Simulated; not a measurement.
BP:
```yaml
crystal:
  lattice:
    - [3.19089, 0.00000, 0.00000]
    - [-1.59545, 2.76339, 0.00000]
    - [0.00000, 0.00000, 5.29561]
  atoms:
    - { symbol: B, position: [0.66667, 0.33333, 0.50042] }
    - { symbol: B, position: [0.33333, 0.66667, 0.00042] }
    - { symbol: P, position: [0.66667, 0.33333, 0.87458] }
    - { symbol: P, position: [0.33333, 0.66667, 0.37458] }
```

Relaxed with r²SCAN.

Give charges and volumes of the independent atoms from Bader basins, r²SCAN (plane waves, PAW).



| atom | Bader charge (e) | Bader volume (Å³) |
|---|---|---|
| B1 | +0.63 | 6.5 |
| P3 | -0.63 | 16.9 |

Space group P6_3mc (wurtzite). The workflow started from a Materials Project entry (that database holds measured and hypothetical structures alike); the Crystallography Open Database copy checked does not list it. It is not the phase usual at ambient conditions (space group No. 216). The cell was relaxed with r²SCAN under the symmetry of its start; whether a distortion lowers the energy is not shown.

Potentials: the later of the program's two PAW sets.
